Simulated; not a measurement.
LiTaO3:
Space group R3c, hexagonal axes (No. 161); a = 5.140 Å, b = 5.140 Å, c = 13.771 Å, α = 90.00°, β = 90.00°, γ = 120.00°

```
atom  site  symmetry       x       y       z
----  ----  --------  ------  ------  ------
Li      6a        3.  0.0000  0.0000  0.2052
Ta      6a        3.  0.0000  0.0000  0.4884
O      18b         1  0.0106  0.3816  0.2520
```
(The calculation used a cell of 10 atoms; values per cell refer to that cell.)

Relaxed at zero pressure with PBEsol (plane waves, PAW).

Problem. The volume is lowered by 9 % and shape and atoms relax at that volume. What pressure results, and how do the axes share the change?

Solution. 14.6 GPa; a -3.5 %, b -3.5 %, c -2.3 %; the energy rises by 40 meV/atom.

Problem. The gap sampled on the k-mesh is 3.80 eV before. And after?

Solution. 4.15 eV.

Problem. Give the new structure.

Solution. 
Space group R3c, hexagonal axes (No. 161); a = b = 4.9605 Å, c = 13.4544 Å, α = β = 90.00°, γ = 120.00°

```csv
atom,site,symmetry,x,y,z
Li,6a,3.,0.0000,0.0000,0.2994
Ta,6a,3.,0.0000,0.0000,0.0118
O,18b,1,0.0322,0.3496,0.0797
```

This table lists the crystal turned by a half-turn that reverses the polar axis (z becomes -z), an equivalent description. The coordinates therefore can't be subtracted directly from those of the first table; the atoms shift only slightly.

The phase is kept; no other phase was compared at this pressure.

Symmetry was held in the PBEsol relaxation. No spin polarisation was allowed. Scalar-relativistic: spin–orbit coupling is off unless named, which matters more the heavier the elements.

Potentials: the later of the program's two PAW sets.
